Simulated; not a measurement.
CeO2 (CdI2 type, P-3m1), plane-wave PAW PBE, all energies at zero smearing, with the estimated change up to a 700 eV cutoff added, with one set of potentials and settings (totals compare only within such a set). Cell of 3 atoms (1 Ce, 2 O): -7715.097 eV.

| element | reference phase | E (eV/atom) |
|---|---|---|
| Ce | Fm-3m, 1 atoms in the cell | -6575.5970 |
| O | C2/m, 4 atoms in the cell, spin-polarised | -565.0000 |

Formation energy per atom, worked out: (-7715.097 − 1×(-6575.5970) − 2×(-565.0000))/3 = -3.167 eV/atom (-306 kJ per mol of atoms), at 0 K, without zero-point energy or fitted corrections.

The cell is a constructed one: a structure type filled with these elements; neither database checked (COD, Materials Project) lists it. It is not the phase usual at ambient conditions (space group No. 225). Symmetry was held in the PBE relaxation; its stability against distortions is not shown here. The workflow began spin-polarised and lost its moments. The 4f shell is in the valence. No Hubbard U is applied. A crystal of weakly bound layers computed without a dispersion correction: the cell and the soft elastic constants depend strongly on that. The references are the lowest solids computed at this level, not always the standard phases (solids in place of the gases). Scalar-relativistic: spin–orbit coupling is off unless named, which matters more the heavier the elements.

Potentials: the later of the program's two PAW sets.
